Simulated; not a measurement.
## TiAgHg$_{2}$: stiffness from a series of strains

```xyz
4
Lattice="4.1500 0.0000 0.0000 0.0000 4.1500 0.0000 0.0000 0.0000 4.0600" Properties=species:S:1:pos:R:3 pbc="T T T"
Ti    2.0750    2.0750    0.0000
Ag    0.0000    0.0000    0.0000
Hg    0.0000    2.0750    2.0300
Hg    2.0750    0.0000    2.0300
```

Atoms are numbered in the order listed.

The geometry is COD entry 1509376, unchecked; take it as a test cell.

Spin polarisation is left out, and whether a magnetic state lies lower isn't shown here.

No spin–orbit coupling, which matters for the heavy atoms here.

All numbers below come from an electronic-structure code, DFT, PBEsol, all-electron LAPW, scalar-relativistic.

Sampling and basis: a Γ-centred 8×8×8 k mesh, Fermi–Dirac smearing of 0.03 eV, basis error target 1 meV/atom, no spin polarisation.

The strain is applied along the Cartesian axes of the cell as listed (the other components stay zero). Fractional coordinates are held (clamped ions).

σ is the change of stress from the unstrained cell, whose pressure is 7.50 GPa (positive in compression); in σ tension is positive, so slopes are stress–strain coefficients at that pressure. In a metal the k mesh adds noise.

Only quantities that a quadratic follows smoothly over the whole series are listed; rougher ones are left out.

```csv
εzz,σzz (GPa),σxx (GPa)
-0.0200,-3.60,-2.83
-0.0100,-1.82,-1.34
0.0000,0.00,0.00
0.0200,3.37,2.44
```

Q: Fit the series and read off the stiffness at zero strain.

A: Least-squares fits y = p0 + p1 x + p2 x² to the rows give σzz (GPa): p1 = 175, p2 = -240; σxx (GPa): p1 = 132, p2 = -510. So C33 = 175 GPa and C13 = 132 GPa, for these axes.

Q: One run, at εzz = 0.0100, is withheld. Predict its row.

A: The fits give 1.70, 1.28; the run gave 1.75, 1.25.

Timing: 5 timed runs behind this (inputs of 4 atoms) needed 2.6 to 3.5 min of wall time each (median 3.2 min), on one thread of Arm Neoverse V1 or Arm Neoverse V2. Launch command: `dft run input.yaml --threads 1 --pin off --max-ram 4096MiB --backend cpu --events-out ev --progress --plain --runs-dir out`. The hosts were shared with other jobs. The program was a development build.
